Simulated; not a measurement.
NaCl (CsCl type, space group No. 221) at seven volumes, LDA in a plane-wave PAW code, scaled uniformly. One row is withheld.

| V (Å³/atom) | P (GPa) | gap on the k-mesh (eV) |
|---|---|---|
| 17.397 | 4.10 | 4.41 |
| 17.970 | 2.49 | 4.26 |
| 18.544 | ? | ? |
| 19.117 | -0.01 | 4.01 |
| 19.691 | -0.97 | 3.90 |
| 20.264 | -1.78 | 3.79 |
| 20.838 | -2.46 | 3.70 |

Problem. Fit the shown pressures and predict the withheld one.

Solution. P = (3/2)B₀(x^(7/2) − x^(5/2))[1 + (3/4)(B′ − 4)(x − 1)] with x = (V₀/V)^(2/3). Least squares on the six rows gives V₀ = 19.112 Å³/atom, B₀ = 34.9 GPa, B′ = 4.73. At V = 18.544, x = 1.0203 and P = 1.13 GPa. The run itself gave 1.13 GPa.

Problem. Do the same for the gap.

Solution. A parabola in y = ln(V/V₀) gives E_g = 4.01 + (-3.9)y + (4)y² eV; at y = -0.0302 that is 4.13 eV. The run gave 4.13 eV.

Space group Pm-3m (CsCl type). This is a known high-pressure phase of the composition, computed here around zero pressure, without thermal motion. The cell was relaxed with LDA under the symmetry of its start, then scaled to the other volumes. At this level the relaxed cell is dynamically unstable (imaginary phonons).

Potentials: the earlier of the program's two PAW sets. The files were generated under PBE; for other functionals the program regenerates the frozen cores, and for LDA and PBEsol the local potential too.
